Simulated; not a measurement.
Input:

Input:
```yaml
crystal:
  lattice:
    - [1.5796089659, 0.9119876617, 5.15897]
    - [-1.5796089659, 0.9119876617, 5.15897]
    - [0.0, -1.8239753234, 5.15897]
  atoms:
    - { symbol: Ta, position: [0.75, 0.75, 0.75] }
    - { symbol: Ta, position: [0.25, 0.25, 0.25] }
    - { symbol: N, position: [0.5, 0.5, 0.5] }
    - { symbol: B, position: [0.0, 0.0, 0.0] }
kpoints:
  mp_grid: { grid: [9, 9, 9] }
basis: { xc_grid: 2 }
hamiltonian:
  xc: pbe
  pseudopotentials: { paw: { folder: ./paw }, kind: paw }
scf:
  occupations: { method: gaussian, width: 0.05 }
relax:
  f_tol: 0.02
  max_steps: 150
  cell: {}
output: { eigenvalues: true }
```

Output (shortened):

```
basis.fft_grid_basis auto: the FFT boxes are laid along the combinations [[1, 0, -1], [0, 1, -1], [0, 0, 1]] of the cell's own vectors, 3.159, 3.159 and 5.472 …
Pseudopotential: Ta, paw, valence charge 13
Pseudopotential: N, paw, valence charge 5
Pseudopotential: B, paw, valence charge 3
Functional definition: PBE
Crystal: 4 atoms, lattice volume = 44.592 Å³
Basis set: ecut = 420 eV, 845 PW (Γ), FFT grids on a1−a3, a2−a3, a3, exchange–correlation on 48×48×80 points (8 copies of the dense FFT grid, shifted against one another)
Bands: 21, of which v1, the nominal top of the filled ones, is band 17 counted from 1 (16 counted from 0)
Symmetry: 12 space group operations
Space group: R-3m (ITA 166), of the structure as read, at distance tolerance 3.5e-5 Å
k-points: 85 of 729
the search or the solves at the SCF's close seem to have found levels that the self-consistency loop had missed (the run counts 1) …
SCF 1 converged in 8 iterations: F = -20409.458438 eV  dr2 = 7.60e-8
relax step   1: F+E_penalty+E_count = -20409.45843813 eV  Δ(F+E_penalty+E_count) = +0.000e0 eV  max|allowed force component| = 9.499e-1 eV/Å  Δτ_max = 0.0000 Å  P = +9.011 GPa  Ω = 44.592 Å³  (8 SCF iters, dr2 threshold 1.00e-7 eV, accepted)
Crystal: 4 atoms, lattice volume = 46.603 Å³
Basis set: ecut = 420 eV, 923 PW (Γ), FFT grids on a1−a3, a2−a3, a3, exchange–correlation on 48×48×80 points (8 copies of the dense FFT grid, shifted against one another)
the search or the solves at the SCF's close seem to have found levels that the self-consistency loop had missed (the run counts 1) …
SCF 2 converged in 6 iterations: F = -20409.538075 eV  dr2 = 1.93e-8
relax step   2: F+E_penalty+E_count = -20409.53807518 eV  Δ(F+E_penalty+E_count) = -7.964e-2 eV  max|allowed force component| = 3.348e-2 eV/Å  Δτ_max = 0.0485 Å  P = -3.316 GPa  Ω = 46.603 Å³  energy of the carried Pulay correction = -2.369e-3 eV  (6 SCF …
Crystal: 4 atoms, lattice volume = 46.228 Å³
Basis set: ecut = 420 eV, 899 PW (Γ), FFT grids on a1−a3, a2−a3, a3, exchange–correlation on 48×48×80 points (8 copies of the dense FFT grid, shifted against one another)
SCF 3 converged in 6 iterations: F = -20409.541438 eV  dr2 = 6.92e-10
relax step   3: F+E_penalty+E_count = -20409.54143807 eV  Δ(F+E_penalty+E_count) = -3.363e-3 eV  max|allowed force component| = 7.966e-3 eV/Å  Δτ_max = 0.0036 Å  P = -0.921 GPa  Ω = 46.228 Å³  energy of the carried Pulay correction = -1.935e-3 eV  (6 SCF …
Crystal: 4 atoms, lattice volume = 45.906 Å³
SCF 4 converged in 6 iterations: F = -20409.547631 eV  dr2 = 3.46e-10
relax step   4: F+E_penalty+E_count = -20409.54763145 eV  Δ(F+E_penalty+E_count) = -6.193e-3 eV  max|allowed force component| = 1.222e-1 eV/Å  Δτ_max = 0.0008 Å  P = +1.116 GPa  Ω = 45.906 Å³  energy of the carried Pulay correction = -1.560e-3 eV  (6 SCF …
Crystal: 4 atoms, lattice volume = 46.055 Å³
SCF 5 converged in 6 iterations: F = -20409.548527 eV  dr2 = 1.61e-10
relax step   5: F+E_penalty+E_count = -20409.54852692 eV  Δ(F+E_penalty+E_count) = -8.955e-4 eV  max|allowed force component| = 1.374e-4 eV/Å  Δτ_max = 0.0035 Å  P = +0.050 GPa  Ω = 46.055 Å³  energy of the carried Pulay correction = -1.733e-3 eV  (6 SCF …
Crystal: 4 atoms, lattice volume = 46.063 Å³
SCF 6 converged in 6 iterations: F = -20409.548520 eV  dr2 = 3.08e-13
relax step   6: F+E_penalty+E_count = -20409.54851979 eV  Δ(F+E_penalty+E_count) = +7.133e-6 eV  max|allowed force component| = 3.394e-4 eV/Å  Δτ_max = 0.0000 Å  P = -0.002 GPa  Ω = 46.063 Å³  energy of the carried Pulay correction = -1.743e-3 eV  (6 SCF …
Crystal: 4 atoms, lattice volume = 46.063 Å³
SCF 7 converged in 6 iterations: F = -20409.550537 eV  dr2 = 1.30e-12
relax step   7: F+E_penalty+E_count = -20409.55053740 eV  Δ(F+E_penalty+E_count) = -2.018e-3 eV  max|allowed force component| = 4.143e-4 eV/Å  Δτ_max = 0.0000 Å  P = +0.054 GPa  Ω = 46.063 Å³  stress off target by 6.69e-2 GPa  SCF on the basis re-selected at …
Crystal: 4 atoms, lattice volume = 46.072 Å³
SCF 8 converged in 6 iterations: F = -20409.550529 eV  dr2 = 5.55e-14
relax step   8: F+E_penalty+E_count = -20409.55052909 eV  Δ(F+E_penalty+E_count) = +8.306e-6 eV  max|allowed force component| = 1.015e-4 eV/Å  Δτ_max = 0.0000 Å  P = +0.000 GPa  Ω = 46.072 Å³  energy of the carried Pulay correction = -9.893e-6 eV  (6 SCF …
Crystal: 4 atoms, lattice volume = 46.072 Å³
SCF 9 converged in 6 iterations: F = -20409.550539 eV  dr2 = 1.54e-15
relax step   9: F+E_penalty+E_count = -20409.55053859 eV  Δ(F+E_penalty+E_count) = -9.498e-6 eV  max|allowed force component| = 1.043e-4 eV/Å  Δτ_max = 0.0000 Å  P = +0.000 GPa  Ω = 46.072 Å³  stress off target by 6.65e-4 GPa  SCF on the basis re-selected at …
SCF converged after 6 iterations
Stability not checked: this state was not tested for a lower state beside it, because too few of the mixer's solves of this state at the end of the SCF gave a …
Free energy (F): -20409.550539 eV
Harris-Foulkes:  -20409.550539 eV  (|F-HF|=2.18e-11)
Internal energy: -20409.549505 eV  (E = F + TS)
E sigma→0 (E₀):  -20409.550022 eV
Entropy (-TS):   -0.001034 eV (-0.258 meV/atom)
Fermi energy:    18.817594 eV
--- Per-component energies (eV) ---
  E_band       = -164.532732
  E_kinetic    = 963.882476
  E_local      = -1193.946258  (includes V_loc(G=0)·N_el)
  E_nonlocal   = 21.745858
  E_hartree    = 427.832181
  E_xc         = -735.962902
  E_vxc        = -582.903297  (∫ρ·V_xc dr)
  E_paw        = -16815.566265  (= ΣΔE_a)
  E_vpaw       = -228.976919  (= ΣTr[D̂ρ^β])
  E_aug_tail   = 0.001047  (compensation charges beyond the density's cutoff)
  E_ewald      = -3077.535642
  E_smearing   = -0.001034  (= −TS)
  E_closure    = 0.000000  (closes the sum)
  Σ components = -20409.550539   (vs F -20409.550539, Δ=0.00e0)
--- Forces (eV/Å), atoms counted from 1 ---
  atom   1  Ta     0.00000000     0.00000000     0.00010428
  atom   2  Ta     0.00000000     0.00000000    -0.00010428
  atom   3  N      0.00000000     0.00000000     0.00000000
  atom   4  B      0.00000000     0.00000000     0.00000000
  max |Σ_I F_I| component: 0.0 eV/Å
--- Stress (GPa, compression-positive) ---
        0.000665       0.000000       0.000000
        0.000000       0.000665       0.000000
        0.000000       0.000000       0.000066
  P = ⅓ Tr σ = 0.0005 GPa (0.005 kbar)
--- Band table (eV; the first three rows and the last of 85) ---
  k-point 0: bands = ["-49.8235", "-49.7846", "-16.7197", "-16.1470", "-16.1470", "-16.1038", "-16.0793", "-16.0793", "2.2395", "9.7969", "10.4340", "13.3936", "13.3936", "17.6918", "17.7190", "17.7617", "17.7617", "18.3035", "18.3035", "19.6556", "19.6556"]
  k-point 1: bands = ["-49.8193", "-49.7828", "-16.6922", "-16.2033", "-16.1589", "-16.1399", "-16.1112", "-16.0936", "2.3774", "9.6822", "10.7868", "13.4899", "13.5136", "16.4605", "16.7600", "17.1659", "17.6740", "18.8458", "18.9195", "20.2147", "20.8160"]
  k-point 2: bands = ["-49.8083", "-49.7784", "-16.6167", "-16.3393", "-16.2901", "-16.1885", "-16.1401", "-16.1299", "2.7009", "9.6912", "11.5240", "13.3916", "13.6742", "15.0133", "15.7025", "16.5768", "17.5674", "19.7788", "19.7854", "20.5107", "20.9526"]
  k-point 84: bands = ["-49.8069", "-49.7952", "-16.4691", "-16.3805", "-16.1783", "-16.1496", "-16.1322", "-16.1032", "2.5805", "8.5399", "13.1100", "13.6996", "13.8855", "14.4136", "15.7200", "16.1688", "18.0303", "18.9759", "19.7536", "20.3301", "20.3921"]
--- Relaxed structure (7 steps of the walk, 7 accepted, 2 SCFs on fresh bases) ---
  F+E_penalty+E_count = -20409.55053859 eV   max|allowed force component| = 1.043e-4 eV/Å   (the final SCF, on the basis selected at the relaxed cell)
  cell:  # Å, volume = 46.0717 Å³
    - [1.5934323887635544, 0.9199686185881067, 5.238135010867715]
    - [-1.5934323887635544, 0.9199686185881067, 5.238135010867715]
    - [0.0, -1.8399372371762135, 5.238135010867715]
  atoms:
    - { symbol: Ta, position: [0.7468080161780553, 0.7468080161780553, 0.7468080161780553] }
    - { symbol: Ta, position: [0.2531919838219449, 0.2531919838219449, 0.2531919838219449] }
    - { symbol: N, position: [0.5000000000000001, 0.5000000000000001, 0.5000000000000001] }
    - { symbol: B, position: [-1.4722051288752543e-19, -1.4722051288752519e-19, -1.4722051288752473e-19] }
```

Cost: about 50 core-seconds (a rough figure) on shared cores.

The start of the workflow was typed in or built on a structure type; neither database checked (COD, Materials Project) lists it. Its standing as an ambient phase is unchecked. The cell was relaxed with PBE under the symmetry of its start; its stability against distortions is not shown here. No spin polarisation was allowed. Scalar-relativistic: spin–orbit coupling is off unless named, which matters more the heavier the elements.

Potentials: the earlier of the program's two PAW sets.

The program is a plane-wave DFT code.
